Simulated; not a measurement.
Input:

TaS₂:
Space group P-3m1 (No. 164); a = b = 3.3701 Å, c = 6.0128 Å, α = β = 90.00°, γ = 120.00°

| atom | site | symmetry | x | y | z |
|---|---|---|---|---|---|
| Ta | 1a | -3m. | 0.0000 | 0.0000 | 0.0000 |
| S | 2d | 3m. | 0.3333 | 0.6667 | 0.2523 |

This is the r²SCAN+D4-relaxed structure.

Question: All from r²SCAN+D4 (plane waves, PAW), unless another level is named. Give the electronic character.

Answer: metallic (no gap).

Question: What about the formation energy from the elements (no fitted shifts)?

Answer: -1.20 eV/atom.

Question: And the density of states at the Fermi level?

Answer: 0.51 states/eV per atom (mean over ±0.08 eV).

Question: Next, the gap with spin–orbit coupling?

Answer: none (metallic).

Symmetry was held in the r²SCAN+D4 relaxation; of distortions, only those at the zone centre were tested. The run is not spin-polarised. With an odd number of electrons in the cell and no spin polarisation, the count alone makes it a metal. The references are the lowest solids computed at this level, not always the standard phases. Scalar-relativistic: spin–orbit coupling is off unless named, which matters more the heavier the elements.

Potentials: the later of the program's two PAW sets.
